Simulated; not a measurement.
Bi:
```
CELL_PARAMETERS angstrom
      2.26744     1.30911     4.12388
     -2.26744     1.30911     4.12388
      0.00000    -2.61821     4.12388
ATOMIC_POSITIONS crystal
  Bi 0.23164 0.23164 0.23164
  Bi 0.76836 0.76836 0.76836
```

Relaxed with r²SCAN. Special points in fractions of this cell's reciprocal vectors: Γ (0.000, 0.000, 0.000); T (0.500, 0.500, 0.500); H2 (0.766, 0.234, 0.500); H0 (0.500, -0.234, 0.234); L (0.500, 0.000, 0.000); S0 (0.367, -0.367, 0.000); S2 (0.633, 0.000, 0.367); F (0.500, 0.000, 0.500).

**Question.** List the band energies nearest the Fermi level at these points for the unnamed program at the r²SCAN level (PAW).

**Answer.** In eV from the Fermi level; about four levels below and three above (degenerate sets whole), none deeper than 8.9 eV; points with the same levels are listed once.

```json
[
 {"k": "Γ", "below": "-7.84 -1.78 -1.26 -1.26", "above": "2.29 2.87 2.87"},
 {"k": "T", "below": "-0.80 -0.72 -0.72", "above": "0.93 0.93 0.95"},
 {"k": "H2", "below": "-4.16 -4.00 -0.78", "above": "0.96 5.03 5.06"},
 {"k": "L", "below": "-1.82 -1.49 -0.41 -0.12", "above": "0.62 1.29 7.53"},
 {"k": "S0", "below": "-4.40 -2.59 -2.59", "above": "2.78 3.03 5.23"},
 {"k": "F", "below": "-4.69 -3.15 -2.91", "above": "2.48 4.82 5.66"}
]
```

Space group R-3m (A7 (α-As type)). The r²SCAN relaxation kept the symmetry of its start; of distortions, only those at the zone centre were tested. The Fermi level of a semimetal is unsure by some 0.05 eV on such meshes. Spin–orbit coupling is left out wherever it is not named.

Potentials: the earlier of the program's two PAW sets. The files were generated under PBE; for other functionals the program regenerates the frozen cores, and for LDA and PBEsol the local potential too.
